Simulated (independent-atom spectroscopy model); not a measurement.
**Simulated characterisation of LaYbS₃**

Density 5.749 g/cm³ (from a cell in the Crystallography Open Database); formula mass 408 g/mol; mass fractions La 34.0 %, Yb 42.4 %, S 23.6 %.

**X-ray optical constants.** With n = 1 − δ + iβ, δ and β are computed by summing Henke factors over the formula unit; they are rough near edges. The attenuation length counts photoabsorption alone, and no critical angle is given where β exceeds 0.3 δ.

| hν (eV) | δ | β | attenuation length (μm) | critical angle (°) |
| --- | --- | --- | --- | --- |
| 91.84 | 1.644e-02 | 1.173e-02 | 0.0916 | – |
| 159 | 9.556e-03 | 6.560e-03 | 0.0946 | – |
| 929.7 | 7.657e-04 | 3.414e-04 | 0.311 | – |
| 1240 | 4.638e-04 | 1.590e-04 | 0.500 | – |
| 1253.6 | 4.546e-04 | 1.546e-04 | 0.509 | – |
| 5414.7 | 3.155e-05 | 3.175e-06 | 5.74 | 0.455 |
| 6560 | 2.251e-05 | 3.033e-06 | 4.96 | 0.384 |
| 9140 | 1.154e-05 | 1.381e-06 | 7.82 | 0.275 |
| 12398.4 | 6.605e-06 | 5.923e-07 | 13.4 | 0.208 |
| 22162.9 | 2.079e-06 | 6.940e-08 | 64.1 | 0.117 |

The total electron density is 1.48 per Å³.

**Photoelectron survey.** Peak areas are calculated for a homogeneous solid (computed cross sections, dipole angular factors, TPP-2M paths, tabulated binding energies of the elements, no chemical shifts). The TPP-2M gap parameter is set to 0, which shortens the paths if the solid is an insulator. At this photon energy non-dipole terms are ignored and TPP-2M is extrapolated. Listed are full shells bound by more than 14 eV, with kinetic energy above 150 eV and area above 1 % of the strongest (a doublet is listed only if both partners pass the cuts on binding and kinetic energy, and then whole if its stronger partner passes 1 %); Auger lines and the 2s levels of N, O and F are left out, and shallow levels are bands in real solids.

Conditions: photon energy 9251.7 eV, 60° between source and analyser.

| binding energy (eV) | assignment | relative intensity |
| --- | --- | --- |
| 16.8 | La 5p3/2 | 1.1 |
| 19.3 | La 5p1/2 | 0.64 |
| 24.1 | Yb 5p3/2 | 2.0 |
| 30.3 | Yb 5p1/2 | 1.2 |
| 34.3 | La 5s | 1.0 |
| 52.0 | Yb 5s | 1.6 |
| 102.5 | La 4d5/2 | 1.9 |
| 105.3 | La 4d3/2 | 1.4 |
| 182.4 | Yb 4d5/2 | 7.3 |
| 191.2 | Yb 4d3/2 | 5.6 |
| 196.0 | La 4p3/2 | 6.9 |
| 205.8 | La 4p1/2 | 4.0 |
| 230.9 | S 2s | 6.3 |
| 274.7 | La 4s | 5.4 |
| 339.7 | Yb 4p3/2 | 15.6 |
| 388.7 | Yb 4p1/2 | 9.3 |
| 480.5 | Yb 4s | 9.5 |
| 836.0 | La 3d5/2 | 9.5 |
| 853.0 | La 3d3/2 | 7.0 |
| 1128.0 | La 3p3/2 | 30.1 |
| 1209.0 | La 3p1/2 | 17.5 |
| 1362.0 | La 3s | 20.6 |
| 1528.0 | Yb 3d5/2 | 33.3 |
| 1576.0 | Yb 3d3/2 | 25.1 |
| 1950.0 | Yb 3p3/2 | 61.1 |
| 2173.0 | Yb 3p1/2 | 34.8 |
| 2398.0 | Yb 3s | 30.6 |
| 2472.0 | S 1s | 73.6 |
| 5483.0 | La 2p3/2 | 100.0 |
| 5891.0 | La 2p1/2 | 53.9 |
| 6266.0 | La 2s | 41.6 |

**Photon attenuation.** Calculated by the mixture rule from the Elam, Ravel and Sieber tables (narrow beam).

```csv
hν (keV),μ/ρ (cm²/g),half-value layer (mm),photo (%),coherent (%),incoherent (%)
5,369.9,0.00326,98.6,1.4,0.0
15,77.13,0.0156,97.4,2.5,0.1
32,10.33,0.117,92.1,6.9,1.0
40,12.84,0.0939,95.2,4.0,0.9
115,1.737,0.694,88.4,5.2,6.4
140.5,1.055,1.14,83.8,6.0,10.3
150,0.9001,1.34,81.9,6.2,11.9
511,0.1069,11.3,26.3,5.3,68.4
596,0.09229,13.1,21.1,4.5,74.3
661.7,0.08432,14.3,18.2,4.1,77.8
```

**X-ray fluorescence.** Simulated primary fluorescence of a thick homogeneous sample (Sherman equation, xraylib cascade cross sections); no secondary enhancement or detector response. Only a fixed set of main lines is modelled (Kα, Kβ; from Sc Lℓ, Lη, Lα, Lβ1-4,6,15, Lγ1-3; from Gd Mα and Mβ, which are rough), and Siegbahn partners within 80 eV are merged at their weighted mean. Lines under 1 keV or 0.3 % are left out.

Conditions: 40 keV photons, incidence 45°, take-off 45° from the surface.

```
energy (keV)  assignment  relative intensity  depth (μm)
       4.649    La Lα1,2                0.59         2.7
       5.042      La Lβ1                0.38         3.3
       7.411    Yb Lα1,2                0.61         4.7
       8.402      Yb Lβ1                0.53         6.4
      33.034      La Kα2                53.7          55
      33.442      La Kα1               100.0          56
      37.720      La Kβ3                11.4          63
      37.801      La Kβ1                22.1          63
      38.728      La Kβ2                 7.4          64
```

The depth is the 1/e sampling depth of each line in this geometry.
